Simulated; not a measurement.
ScPd₃ (I4/mmm), relaxed with PBE (plane waves, PAW): a = b = 4.0603 Å, c = 7.9117 Å, α = β = γ = 90.00°.

```
Property              Result
--------------------  ------
ΔH_f (eV/atom)         -0.76
B₀ by P(V) fit (GPa)     140
```

Question: The same phase is relaxed and computed with PBEsol in the same code. What are the cell and these values now?

Answer: a = 3.9916 Å, b = 3.9916 Å, c = 7.7952 Å, α = 90.00°, β = 90.00°, γ = 90.00°.

* **ΔH_f (eV/atom)**: -0.77
* **B₀ by P(V) fit (GPa)**: 163

Constructed cells (a structure type filled with these elements, in neither database checked): ScPd3, I4/mmm (Pd on 2b, Pd on 4d, Sc on 2a). All cells were relaxed under the symmetry of their starts (and spin orders); stability against distortions was not tested throughout. Named crystals with no word on spin ran without spin polarisation. Spin–orbit coupling is left out wherever it is not named.

Potentials: the earlier of the program's two PAW sets. The files were generated under PBE; for other functionals the program regenerates the frozen cores, and for LDA and PBEsol the local potential too.

The program is a plane-wave DFT code.

Formation energies count from the lowest solids of the elements computed at the same level, not from gases.
